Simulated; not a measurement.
The start is a randomly generated symmetric cell of CoCl2 (space group No. 65). A full variable-cell relaxation at zero pressure is run with PBEsol (plane waves to 420 eV, PAW, scalar-relativistic). The first steps use a coarse 7×7×4 k-mesh.

Input geometry:
```
CoCl2
1.0
    2.10915    -2.99392     0.00000
    2.10915     2.99392     0.00000
    0.00000     0.00000     5.58110
Cl Co
2 1
Cartesian
  0.00000   0.00000   0.00000
  2.10915   0.00000   2.79055
  0.00000   0.00000   2.79055
```
Spin-polarised start, with parallel moments on Co.

Problem. What pressure does the first self-consistent step give?

Solution. -3 GPa (negative: the cell is under tension).

Problem. What symmetry does the relaxed structure have?

Solution. The space group goes from Cmmm (No. 65) to P4/mmm (No. 123), with 3 atoms in the primitive magnetic cell.

Problem. By how much does the energy per atom fall from start to end?

Solution. 0.43 eV/atom.

Problem. How does the volume per atom move from start to end?

Solution. -22.5 %, from 23.49 to 18.21 Å³/atom.

Problem. What magnetic moments remain?

Solution. Net 0.88 μB/atom, ferromagnetic.

Problem. What does it relax into? Give the structure.

Solution. 
Space group P4/mmm (No. 123); a = b = 3.514 Å, c = 4.423 Å, α = β = γ = 90.00°

| atom | site | symmetry | x | y | z |
|---|---|---|---|---|---|
| Cl | 1a | 4/mmm | 0.0000 | 0.0000 | 0.0000 |
| Cl | 1d | 4/mmm | 0.5000 | 0.5000 | 0.5000 |
| Co | 1b | 4/mmm | 0.0000 | 0.0000 | 0.5000 |

Final values are on a 13×13×11 k-mesh of the relaxed cell. Spin state reached: ferromagnetic (net 0.88 μB/atom), from parallel starting moments; other spin orders were not run from this start. No Hubbard U is applied. A magnetic insulating state can be missed without it.

The run could not lower the symmetry of its start; a shaken copy of this end point relaxes with PBEsol to Pmm2 (No. 25), 0.06 eV/atom lower.

The relaxed structure here is a generated cell of CoCl2: the first start was made by a random draw of sites in a space group, and the end was not matched to a known phase here, so it may be hypothetical.
